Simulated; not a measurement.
A run. Input:

Input:
```yaml
crystal:
  lattice:
    - [3.1000005405, 0.0, 0.0]
    - [-1.5500002703, 2.6846792198, 0.0]
    - [0.0, 0.0, 4.6]
  atoms:
    - { symbol: Li, position: [0.3333333333, 0.6666666667, 0.75] }
    - { symbol: F, position: [0.6666666667, 0.3333333333, 0.75] }
    - { symbol: F, position: [0.3333333333, 0.6666666667, 0.25] }
    - { symbol: Li, position: [0.6666666667, 0.3333333333, 0.25] }
kpoints:
  mp_grid: { grid: [9, 9, 5] }
basis: { xc_grid: 2 }
hamiltonian:
  xc: pbe
  pseudopotentials: { paw: { folder: ./paw }, kind: paw }
scf:
  occupations: { method: gaussian, width: 0.05 }
relax:
  f_tol: 0.02
  max_steps: 150
  cell: {}
output: { eigenvalues: true }
```

Output (shortened):

```
Pseudopotential: Li, paw, valence charge 3
Pseudopotential: F, paw, valence charge 7
Functional definition: PBE
Crystal: 4 atoms, lattice volume = 38.284 Å³
Basis set: ecut = 420 eV, 735 PW (Γ), exchange–correlation on 48×48×64 points (8 copies of the dense FFT grid, shifted against one another)
Bands: 14, of which v1, the nominal top of the filled ones, is band 10 counted from 1 (9 counted from 0)
Symmetry: 24 space group operations
Space group: P63/mmc (ITA 194), of the structure as read, at distance tolerance 3.4e-5 Å
k-points: 36 of 405
SCF 1 converged in 7 iterations: F = -2032.205007 eV  dr2 = 5.17e-10
relax step   1: F+E_penalty+E_count = -2032.20500678 eV  Δ(F+E_penalty+E_count) = +0.000e0 eV  max|allowed force component| = 1.492e-16 eV/Å  Δτ_max = 0.0000 Å  P = +5.155 GPa  Ω = 38.284 Å³  (7 SCF iters, dr2 threshold 1.00e-7 eV, accepted)
Crystal: 4 atoms, lattice volume = 38.889 Å³
Basis set: ecut = 420 eV, 759 PW (Γ), exchange–correlation on 48×48×64 points (8 copies of the dense FFT grid, shifted against one another)
SCF 2 converged in 4 iterations: F = -2032.244691 eV  dr2 = 2.62e-7
relax step   2: F+E_penalty+E_count = -2032.24469105 eV  Δ(F+E_penalty+E_count) = -3.968e-2 eV  max|allowed force component| = 7.459e-17 eV/Å  Δτ_max = 0.0000 Å  P = +3.384 GPa  Ω = 38.889 Å³  energy of the carried Pulay correction = -1.238e-3 eV  (4 SCF …
Crystal: 4 atoms, lattice volume = 39.579 Å³
SCF 3 converged in 6 iterations: F = -2032.323728 eV  dr2 = 2.72e-9
relax step   3: F+E_penalty+E_count = -2032.32372768 eV  Δ(F+E_penalty+E_count) = -7.904e-2 eV  max|allowed force component| = 6.708e-17 eV/Å  Δτ_max = 0.0000 Å  P = -0.116 GPa  Ω = 39.579 Å³  energy of the carried Pulay correction = -2.791e-3 eV  (6 SCF …
Crystal: 4 atoms, lattice volume = 39.101 Å³
Basis set: ecut = 420 eV, 745 PW (Γ), exchange–correlation on 48×48×64 points (8 copies of the dense FFT grid, shifted against one another)
SCF 4 converged in 5 iterations: F = -2032.341083 eV  dr2 = 3.08e-8
relax step   4: F+E_penalty+E_count = -2032.34108326 eV  Δ(F+E_penalty+E_count) = -1.736e-2 eV  max|allowed force component| = 1.185e-16 eV/Å  Δτ_max = 0.0000 Å  P = -0.390 GPa  Ω = 39.101 Å³  energy of the carried Pulay correction = -2.014e-3 eV  (5 SCF …
Crystal: 4 atoms, lattice volume = 38.783 Å³
SCF 5 converged in 4 iterations: F = -2032.341999 eV  dr2 = 2.45e-8
relax step   5: F+E_penalty+E_count = -2032.34199914 eV  Δ(F+E_penalty+E_count) = -9.159e-4 eV  max|allowed force component| = 9.252e-17 eV/Å  Δτ_max = 0.0000 Å  P = +0.125 GPa  Ω = 38.783 Å³  energy of the carried Pulay correction = -1.397e-3 eV  (4 SCF …
Crystal: 4 atoms, lattice volume = 38.850 Å³
SCF 6 converged in 4 iterations: F = -2032.341895 eV  dr2 = 1.84e-9
relax step   6: F+E_penalty+E_count = -2032.34189526 eV  Δ(F+E_penalty+E_count) = +1.039e-4 eV  max|allowed force component| = 8.558e-17 eV/Å  Δτ_max = 0.0000 Å  P = +0.003 GPa  Ω = 38.850 Å³  energy of the carried Pulay correction = -1.529e-3 eV  (4 SCF …
Crystal: 4 atoms, lattice volume = 38.850 Å³
Basis set: ecut = 420 eV, 745 PW (Γ), exchange–correlation on 48×48×60 points (8 copies of the dense FFT grid, shifted against one another)
SCF 7 converged in 7 iterations: F = -2032.357878 eV  dr2 = 7.38e-13
relax step   7: F+E_penalty+E_count = -2032.35787796 eV  Δ(F+E_penalty+E_count) = -1.598e-2 eV  max|allowed force component| = 3.874e-17 eV/Å  Δτ_max = 0.0000 Å  P = +0.718 GPa  Ω = 38.850 Å³  stress off target by 1.11e0 GPa  SCF on the basis re-selected at …
Crystal: 4 atoms, lattice volume = 39.162 Å³
Basis set: ecut = 420 eV, 769 PW (Γ), exchange–correlation on 48×48×60 points (8 copies of the dense FFT grid, shifted against one another)
SCF 8 converged in 4 iterations: F = -2032.359863 eV  dr2 = 1.45e-7
relax step   8: F+E_penalty+E_count = -2032.35986345 eV  Δ(F+E_penalty+E_count) = -1.985e-3 eV  max|allowed force component| = 1.388e-16 eV/Å  Δτ_max = 0.0000 Å  P = +0.187 GPa  Ω = 39.162 Å³  energy of the carried Pulay correction = -6.776e-4 eV  (4 SCF …
Crystal: 4 atoms, lattice volume = 39.279 Å³
SCF 9 converged in 4 iterations: F = -2032.359727 eV  dr2 = 1.61e-8
relax step   9: F+E_penalty+E_count = -2032.35972663 eV  Δ(F+E_penalty+E_count) = +1.368e-4 eV  max|allowed force component| = 4.337e-17 eV/Å  Δτ_max = 0.0000 Å  P = +0.009 GPa  Ω = 39.279 Å³  energy of the carried Pulay correction = -9.446e-4 eV  (4 SCF …
Crystal: 4 atoms, lattice volume = 39.279 Å³
SCF 10 converged in 6 iterations: F = -2032.360875 eV  dr2 = 1.36e-11
relax step  10: F+E_penalty+E_count = -2032.36087549 eV  Δ(F+E_penalty+E_count) = -1.149e-3 eV  max|allowed force component| = 2.139e-17 eV/Å  Δτ_max = 0.0000 Å  P = +0.035 GPa  Ω = 39.279 Å³  stress off target by 8.23e-2 GPa  SCF on the basis re-selected at …
Crystal: 4 atoms, lattice volume = 39.304 Å³
SCF 11 converged in 4 iterations: F = -2032.360853 eV  dr2 = 1.20e-8
relax step  11: F+E_penalty+E_count = -2032.36085342 eV  Δ(F+E_penalty+E_count) = +2.207e-5 eV  max|allowed force component| = 5.089e-17 eV/Å  Δτ_max = 0.0000 Å  P = -0.003 GPa  Ω = 39.304 Å³  energy of the carried Pulay correction = -5.452e-5 eV  (4 SCF …
Crystal: 4 atoms, lattice volume = 39.304 Å³
SCF 12 converged in 5 iterations: F = -2032.360906 eV  dr2 = 3.13e-11
relax step  12: F+E_penalty+E_count = -2032.36090584 eV  Δ(F+E_penalty+E_count) = -5.243e-5 eV  max|allowed force component| = 8.905e-17 eV/Å  Δτ_max = 0.0000 Å  P = -0.002 GPa  Ω = 39.304 Å³  stress off target by 1.43e-2 GPa  SCF on the basis re-selected at …
SCF converged after 5 iterations
Stability not checked: this state was not tested for a lower state beside it, because too few of the mixer's solves of this state at the end of the SCF gave a …
Free energy (F): -2032.360906 eV
Harris-Foulkes:  -2032.360906 eV  (|F-HF|=3.71e-11)
Internal energy: -2032.360906 eV  (E = F + TS)
E sigma→0 (E₀):  -2032.360906 eV
Fermi energy:    3.372228 eV
--- Per-component energies (eV) ---
  E_band       = -263.731988
  E_kinetic    = 431.601742
  E_local      = -1495.208872  (includes V_loc(G=0)·N_el)
  E_nonlocal   = 135.411254
  E_hartree    = 534.604662
  E_xc         = -174.067097
  E_vxc        = -223.344901  (∫ρ·V_xc dr)
  E_paw        = -458.600373  (= ΣΔE_a)
  E_vpaw       = -181.402551  (= ΣTr[D̂ρ^β])
  E_aug_tail   = 0.001861  (compensation charges beyond the density's cutoff)
  E_ewald      = -1006.104082
  E_smearing   =  0.000000  (= −TS)
  E_closure    =  0.000000  (closes the sum)
  Σ components = -2032.360906   (vs F -2032.360906, Δ=0.00e0)
--- Forces (eV/Å), atoms counted from 1 ---
  atom   1  Li     0.00000000     0.00000000     0.00000000
  atom   2  F      0.00000000     0.00000000     0.00000000
  atom   3  F      0.00000000     0.00000000     0.00000000
  atom   4  Li     0.00000000     0.00000000     0.00000000
  max |Σ_I F_I| component: 1.62e-17 eV/Å
--- Stress (GPa, compression-positive) ---
        0.003562       0.000000       0.000000
        0.000000       0.003562       0.000000
        0.000000       0.000000      -0.014316
  P = ⅓ Tr σ = -0.0024 GPa (-0.024 kbar)
--- Band table (eV; the first three rows and the last of 36) ---
  k-point 0: bands = ["-41.3313", "-41.2669", "-20.1893", "-19.6033", "-3.0869", "-1.5772", "-1.5772", "-0.8609", "-0.8609", "-0.3996", "7.1441", "13.8477", "15.4763", "16.0260"]
  k-point 1: bands = ["-41.3248", "-41.2727", "-20.1443", "-19.6718", "-2.8115", "-1.5069", "-1.5069", "-0.9265", "-0.9265", "-0.6402", "7.5743", "12.4513", "15.9809", "15.9809"]
  k-point 2: bands = ["-41.3083", "-41.2884", "-20.0168", "-19.8372", "-2.1105", "-1.3242", "-1.3242", "-1.2822", "-1.1019", "-1.1019", "8.7633", "10.4849", "16.0510", "16.0510"]
  k-point 35: bands = ["-41.2864", "-41.2864", "-19.9072", "-19.9072", "-2.3707", "-2.2290", "-2.2290", "-1.8230", "-0.5914", "-0.5914", "11.2158", "12.1581", "12.8662", "12.8662"]
--- Relaxed structure (9 steps of the walk, 9 accepted, 3 SCFs on fresh bases) ---
  F+E_penalty+E_count = -2032.36090584 eV   max|allowed force component| = 8.905e-17 eV/Å   (the final SCF, on the basis selected at the relaxed cell)
  cell:  # Å, volume = 39.3042 Å³
    - [3.329218359255264, 3.1001929206555974e-11, 0.0]
    - [-1.6646091796544806, 2.8831876738451054, 0.0]
    - [0.0, 0.0, 4.094720087373759]
  atoms:
    - { symbol: Li, position: [0.3333333333333333, 0.6666666666666667, 0.7499999999999999] }
    - { symbol: F, position: [0.6666666666666665, 0.33333333333333337, 0.7499999999999999] }
    - { symbol: F, position: [0.3333333333333333, 0.6666666666666667, 0.25] }
    - { symbol: Li, position: [0.6666666666666665, 0.33333333333333337, 0.25] }
```

Cost: about 13 core-seconds (a rough figure) on shared cores.

Space group P6_3/mmc. The start of the workflow was typed in or built on a structure type; neither database checked (COD, Materials Project) lists it. It is not the phase usual at ambient conditions (space group No. 225). The PBE relaxation kept the symmetry of its start; its stability against distortions is not shown here.

Potentials: the earlier of the program's two PAW sets.

The program is a plane-wave DFT code.
